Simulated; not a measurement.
VBiO₄ in space group I4_1/a (No. 88; Bi on 4a, V on 4b, O on 16f) under volume change, PBE in a plane-wave PAW code, shape and atoms relaxed at each volume.

```tsv
V (Å³/atom)	E − E(relaxed) (meV/atom)	P (GPa)	gap on the k-mesh (eV)
11.920	48.7	14.43	1.90
12.313	20.4	8.80	2.03
12.706	(withheld)	(withheld)	(withheld)
13.099	0.0	0.01	2.23
13.492	4.2	-3.36	2.29
13.885	15.9	-6.08	2.33
14.278	(withheld)	(withheld)	(withheld)
```

What belongs in the gaps?


- 12.706, E − E(relaxed) (meV/atom): 4.8
- 12.706, P (GPa): 4.05
- 12.706, gap on the k-mesh (eV): 2.15
- 14.278, E − E(relaxed) (meV/atom): 33.5
- 14.278, P (GPa): -8.22
- 14.278, gap on the k-mesh (eV): 2.36

What does a third-order Birch–Murnaghan fit give for V₀, B₀ and B′?

V₀ = 13.10 Å³/atom, B₀ = 120 GPa, B′ = 5.1.

How does the gap respond to pressure near equilibrium?

dE_g/d ln V ≈ 2.5 eV, so dE_g/dP = −(dE_g/d ln V)/B₀ ≈ -21 meV/GPa (for the gap sampled on this mesh).

The cell was relaxed with PBE under the symmetry of its start. The workflow began spin-polarised and lost its moments. No Hubbard U is applied. Scalar-relativistic: spin–orbit coupling is off unless named, which matters more the heavier the elements.

Potentials: the later of the program's two PAW sets.
